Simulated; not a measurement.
A starting guess for ScPd$_{3}$C:

```xyz
5
Lattice="4.0648 0.0000 0.0000 0.0000 4.0648 0.0000 0.0000 0.0000 4.0648" Properties=species:S:1:pos:R:3 pbc="T T T"
Sc     0.0000     0.0000     0.0000
Pd     0.0000     2.0324     2.0324
Pd     2.0324     0.0000     2.0324
Pd     2.0324     2.0324     0.0000
C      2.0324     2.0324     2.0324
```

Task: What pressure does r²SCAN in a plane-wave PAW code find here?

Result: 18.6 GPa.

Task: Cell and atoms are relaxed under the start's symmetry. What changes?

Result: The volume grows by 8.9 % and the energy changes by -64 meV/atom; space group Pm-3m. Structure at the end of this first relaxation, on a coarse k-mesh:
```xyz
5
Lattice="4.1818 0.0000 0.0000 0.0000 4.1818 0.0000 0.0000 0.0000 4.1818" Properties=species:S:1:pos:R:3 pbc="T T T"
Sc     0.0000     0.0000     0.0000
Pd     0.0000     2.0909     2.0909
Pd     2.0909     0.0000     2.0909
Pd     2.0909     2.0909     0.0000
C      2.0909     2.0909     2.0909
```

The start of the workflow was typed in or built on a structure type; neither database checked (COD, Materials Project) lists it. Its standing as an ambient phase is unchecked. Symmetry was held in the r²SCAN relaxation; its stability against distortions is not shown here. The run is not spin-polarised.

Potentials: the earlier of the program's two PAW sets. The files were generated under PBE; for other functionals the program regenerates the frozen cores, and for LDA and PBEsol the local potential too.
